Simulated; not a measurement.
GaN (rock salt, Fm-3m), a = 4.220 Å, b = 4.220 Å, c = 4.220 Å, α = 90.00°, β = 90.00°, γ = 90.00°; the cell used has 2 atoms.

Relaxed with PBEsol.

Which orbitals make up the states near the band edges in DFT-PBEsol with PAW potentials?

Top 1 eV of the valence band: N 2p 91 %. Bottom 1 eV of the conduction band: Ga 4s 78 %, N 2s 9 %, N 2p 7 %. Projections are on Löwdin-orthogonalised atomic valence shells; empty p or d shells of many metals are not among them.

Tabulate the density of states.

States/eV per cell of 2 atoms, in 0.25 eV bins, energy from the valence-band maximum.

```csv
E (eV),total,N 2p,Ga 4s,Ga 4p
-7.85,0.28,0.14,0.10,0.01
-7.60,0.35,0.18,0.12,0.02
-7.35,0.43,0.22,0.14,0.03
-7.10,0.57,0.29,0.16,0.07
-6.85,0.79,0.41,0.18,0.13
-6.60,1.26,0.66,0.24,0.23
-6.35,1.10,0.57,0.20,0.19
-6.10,0.60,0.31,0.11,0.08
-5.85,0.39,0.20,0.07,0.04
-5.60,0.39,0.20,0.07,0.04
-5.35,0.46,0.25,0.07,0.07
-5.10,0.52,0.30,0.07,0.09
-4.85,0.53,0.31,0.06,0.10
-4.60,0.55,0.33,0.06,0.10
-4.35,0.60,0.36,0.07,0.11
-4.10,0.61,0.38,0.07,0.11
-3.85,0.66,0.42,0.06,0.12
-3.60,0.70,0.46,0.06,0.13
-3.35,0.78,0.53,0.06,0.15
-3.10,0.93,0.66,0.05,0.18
-2.85,0.93,0.67,0.05,0.17
-2.60,0.96,0.70,0.04,0.17
-2.35,0.93,0.69,0.03,0.15
-2.10,0.95,0.73,0.03,0.15
-1.85,0.94,0.74,0.02,0.13
-1.60,0.96,0.78,0.02,0.12
-1.35,0.96,0.80,0.01,0.11
-1.10,1.00,0.85,0.01,0.09
-0.85,1.02,0.89,0.01,0.08
-0.60,1.06,0.95,0.00,0.06
-0.35,1.16,1.07,0.00,0.03
-0.10,0.42,0.39,0.00,0.00
0.15,0.00,0.00,0.00,0.00
0.40,0.00,0.00,0.00,0.00
0.65,0.01,0.00,0.00,0.00
0.90,0.03,0.00,0.02,0.00
1.15,0.04,0.00,0.03,0.00
1.40,0.06,0.01,0.04,0.00
1.65,0.07,0.01,0.05,0.01
1.90,0.09,0.01,0.06,0.01
2.15,0.11,0.01,0.07,0.01
2.40,0.13,0.02,0.08,0.01
2.65,0.15,0.02,0.10,0.02
2.90,0.18,0.03,0.11,0.02
3.15,0.21,0.04,0.12,0.03
3.40,0.24,0.04,0.13,0.03
3.65,0.27,0.05,0.14,0.04
3.90,0.31,0.06,0.16,0.05
4.15,0.36,0.08,0.17,0.06
4.40,0.42,0.10,0.20,0.07
4.65,0.51,0.12,0.22,0.09
4.90,0.75,0.18,0.28,0.16
5.15,1.03,0.25,0.35,0.23
5.40,0.96,0.21,0.28,0.27
```

This is a known high-pressure phase of the composition, computed here at zero pressure and temperature. Symmetry was held in the PBEsol relaxation; phonons on a q-mesh show no instability. Spin–orbit coupling is left out wherever it is not named.

Potentials: the later of the program's two PAW sets.
